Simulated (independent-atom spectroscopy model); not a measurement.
Microprobe k-ratios of YV₆Sn₆

Material: YV₆Sn₆, density 7.66 g/cm³ (from a DFT-relaxed cell). k-ratios are calculated against notional pure-element standards by Monte Carlo with 8000 tracks; absorption is included, secondary fluorescence is not, and H to Be give no line.

Beam 15 keV at normal incidence, take-off angle 52.5°.

```
 line  mass share (%)  k-ratio  k / mass fraction  escaping fraction  mean depth (nm)
 Y Lα             8.0   0.0695               0.87               0.72              230
 V Kα            27.6    0.275               1.00               0.89              190
Sn Lα            64.3    0.613               0.95               0.92              210
```

Run: 0.70 s of CPU time on 1 thread of Intel(R) Xeon(R) Processor @ 2.60GHz (shared host), peak memory 0.87 GiB. The time includes the standards where they had not yet been cached.
